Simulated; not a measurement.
An input:

Input:
```yaml
crystal:
  lattice:
    - [4.2704185434, 0.0, 0.0]
    - [-2.1352092717, 3.6982909434, 0.0]
    - [0.0, 0.0, 4.735040059]
  atoms:
    - { symbol: Sr, position: [0.0, 0.0, 0.0] }
    - { symbol: Al, position: [0.6666666667, 0.3333333333, 0.5] }
    - { symbol: Si, position: [0.3333333333, 0.6666666667, 0.5] }
kpoints:
  mp_grid: { grid: [8, 8, 7] }
  band_path:
    path:
      - [[0.0, 0.0, 0.0], [0.5, 0.0, 0.0], [0.3333333333, 0.3333333333, 0.0], [0.0, 0.0, 0.0], [0.0, 0.0, 0.5], [0.5, 0.0, 0.5], [0.3333333333, 0.3333333333, 0.5], [0.0, 0.0, 0.5]]  # Γ-M-K-Γ-A-L-H-A
      - [[0.5, 0.0, 0.5], [0.5, 0.0, 0.0]]  # L-M
      - [[0.3333333333, 0.3333333333, 0.5], [0.3333333333, 0.3333333333, 0.0]]  # H-K
    npoints: 8
basis: { xc_grid: 2 }
hamiltonian:
  xc: pbe
  pseudopotentials: { kind: paw }
magnetization: { noncollinear: true, spin_orbit: true }
scf:
  n_extra_bands: 13
  convergence: { dr2_threshold: 0.0000000001 }
  occupations: { method: gaussian, width: 0.05 }
output: { eigenvalues: true }
```

**Question.** How many symmetry operations and irreducible k-points will the run report?

**Answer.** 12 operations, 40 of 448 k-points.

**Question.** With a cutoff of 420 eV, how many plane waves at Γ?

**Answer.** 1473.

It took roughly 40 core-seconds on shared server cores.

Space group P-6m2. The workflow started from a Materials Project entry (that database holds measured and hypothetical structures alike); the Crystallography Open Database copy checked does not list it. With Al and Si taken as one species the cell has the higher symmetry P6/mmm, so it may be an ordered model of a mixed-site phase. Whether it is the stable phase at ambient conditions was not checked. The cell was relaxed with PBE under the symmetry of its start; of distortions, only those at the zone centre were tested.

Potentials: the later of the program's two PAW sets.

The program is a plane-wave DFT code.
